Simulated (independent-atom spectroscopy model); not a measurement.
Photoelectron survey of Sm

Material: Sm, density 7.389 g/cm³ (from a cell in the Crystallography Open Database). Simulated survey. Each area is atoms × Dirac-Hartree-Slater cross section × dipole angular factor (unpolarised light) × TPP-2M mean free path, with flat transmission and tabulated elemental binding energies, so there are no chemical shifts. The TPP-2M gap parameter is set to 0, which shortens the paths if the solid is an insulator. At this photon energy non-dipole terms are ignored and TPP-2M is extrapolated. Listed are full shells bound by more than 14 eV, with kinetic energy above 150 eV and area above 1 % of the strongest (a doublet is listed only if both partners pass the cuts on binding and kinetic energy, and then whole if its stronger partner passes 1 %); Auger lines and the 2s levels of N, O and F are left out, and shallow levels are bands in real solids.

Conditions: photon energy 2984.3 eV, 90° between source and analyser.

```csv
binding energy (eV),assignment,relative intensity
21.3,Sm 5p,5.5
37.4,Sm 5s,2.1
129.0,Sm 4d,37.7
247.4,Sm 4p3/2,24.6
265.6,Sm 4p1/2,12.6
347.2,Sm 4s,11.1
1083.4,Sm 3d5/2,100.0
1110.9,Sm 3d3/2,70.7
1419.8,Sm 3p3/2,71.3
1541.0,Sm 3p1/2,33.1
1723.0,Sm 3s,23.1
```
